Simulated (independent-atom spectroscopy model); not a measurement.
# Data sheet for LiPd₇ from an independent-atom model

Density 10.638 g/cm³ (from a DFT-relaxed cell); formula mass 752 g/mol; mass fractions Li 0.9 %, Pd 99.1 %.

**Photoelectron survey.** Peak areas are calculated for a homogeneous solid (computed cross sections, dipole angular factors, TPP-2M paths, tabulated binding energies of the elements, no chemical shifts). The TPP-2M gap parameter is set to 0, which shortens the paths if the solid is an insulator. At this photon energy non-dipole terms are ignored and TPP-2M is extrapolated. Listed are full shells bound by more than 14 eV, with kinetic energy above 150 eV and area above 1 % of the strongest (a doublet is listed only if both partners pass the cuts on binding and kinetic energy, and then whole if its stronger partner passes 1 %); Auger lines and the 2s levels of N, O and F are left out, and shallow levels are bands in real solids.

Conditions: photon energy 9251.7 eV, 54.7° between source and analyser.

| binding energy (eV) | assignment | relative intensity |
| --- | --- | --- |
| 50.9 | Pd 4p3/2 | 3.5 |
| 55.7 | Pd 4p1/2 | 2.0 |
| 87.1 | Pd 4s | 3.9 |
| 335.2 | Pd 3d5/2 | 3.8 |
| 340.5 | Pd 3d3/2 | 2.8 |
| 532.3 | Pd 3p3/2 | 21.1 |
| 559.9 | Pd 3p1/2 | 12.1 |
| 671.6 | Pd 3s | 19.6 |
| 3173.0 | Pd 2p3/2 | 100.0 |
| 3330.0 | Pd 2p1/2 | 56.7 |
| 3604.0 | Pd 2s | 72.9 |

**X-ray fluorescence.** Calculated with the Sherman equation for a thick sample under monochromatic light: primary fluorescence only, ideal detector. Only a fixed set of main lines is modelled (Kα, Kβ; from Sc Lℓ, Lη, Lα, Lβ1-4,6,15, Lγ1-3; from Gd Mα and Mβ, which are rough), and Siegbahn partners within 80 eV are merged at their weighted mean. Lines under 1 keV or 0.3 % are left out.

Conditions: 8.048 keV photons, incidence 45°, take-off 45° from the surface.

```csv
energy (keV),assignment,relative intensity,depth (μm)
2.503,Pd Lℓ,3.0,0.71
2.660,Pd Lη,1.1,0.80
2.838,"Pd Lα1,2",100.0,0.91
2.990,Pd Lβ1,45.3,0.99
3.062,"Pd Lβ3,4",13.8,1.0
3.087,Pd Lβ6,0.81,1.1
3.172,"Pd Lβ2,15",9.8,1.1
3.329,Pd Lγ1,1.8,0.47
3.553,"Pd Lγ2,3",0.96,0.41
```

The depth is the 1/e sampling depth of each line in this geometry.

**Photon attenuation.** Calculated by the mixture rule from the Elam, Ravel and Sieber tables (narrow beam).

```
hν (keV)  μ/ρ (cm²/g)  half-value layer (mm)  photo (%)  coherent (%)  incoherent (%)
       5        685.1               0.000951       99.4           0.6             0.0
    7.04        279.9                0.00233       98.8           1.2             0.0
   8.048        196.7                0.00331       98.4           1.5             0.0
    13.9        45.16                 0.0144       95.9           3.9             0.2
      40        15.99                 0.0408       96.8           2.5             0.7
   59.54        5.463                  0.119       93.9           3.9             2.2
     200       0.2811                   2.32       55.1           8.9            36.0
     300       0.1501                   4.34       32.5           7.7            59.8
     487      0.09308                   7.00       14.3           4.9            80.8
   661.7      0.07498                   8.69        8.4           3.3            88.3
```

**Electron-excited X-ray lines.** Calculated thin-foil intensities (RBEB ionisation, xraylib yields and rates) for an ideal detector. Only a fixed set of main lines is modelled (Kα, Kβ; from Sc Lℓ, Lη, Lα, Lβ1-4,6,15, Lγ1-3; from Gd Mα and Mβ, which are rough), and Siegbahn partners within 80 eV are merged at their weighted mean. Lines under 0.5 % are left out.

Conditions: 120 keV beam, spectrum up to 20 keV.

```
energy (keV)  assignment  relative intensity
       2.503       Pd Lℓ                 3.7
       2.660       Pd Lη                 1.1
       2.838    Pd Lα1,2               100.0
       2.990      Pd Lβ1                37.1
       3.062    Pd Lβ3,4                 8.6
       3.087      Pd Lβ6                0.69
       3.172   Pd Lβ2,15                 8.1
       3.329      Pd Lγ1                 3.1
       3.553    Pd Lγ2,3                 1.5
```
